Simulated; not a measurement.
# Two-dimensional Au, first-principles data

Au:
```
Au
1.0
    2.74078     0.00000     0.00000
   -1.37039     2.37359     0.00000
    0.00000     0.00000    26.00000
Au
1
Direct
  0.00000   0.00000   0.50000
```
The layer is periodic in x and y and isolated along z.

Method: PBE (plane waves, PAW). Lattice and atoms are relaxed at this level; other levels are named.

Structure:

```
Quantity                                     Value
-------------------------------------  -----------
In-plane lattice                       a = 2.741 Å
Distance between the outermost nuclei       0.00 Å
```

Electronic structure:

```
Quantity                        Result
----------------------------  --------
Electronic character          metallic
Work function                  5.50 eV
Gap with spin–orbit coupling      none
```

Space group P6/mmm (flat triangular-type). The layer was typed in or built on a layer type; whether it exists free-standing was not checked. It is flat by the symmetry kept. The cell was relaxed with PBE under the symmetry of its start; whether a distortion lowers the energy is not shown. Spin–orbit coupling is left out wherever it is not named.

Potentials: the earlier of the program's two PAW sets.
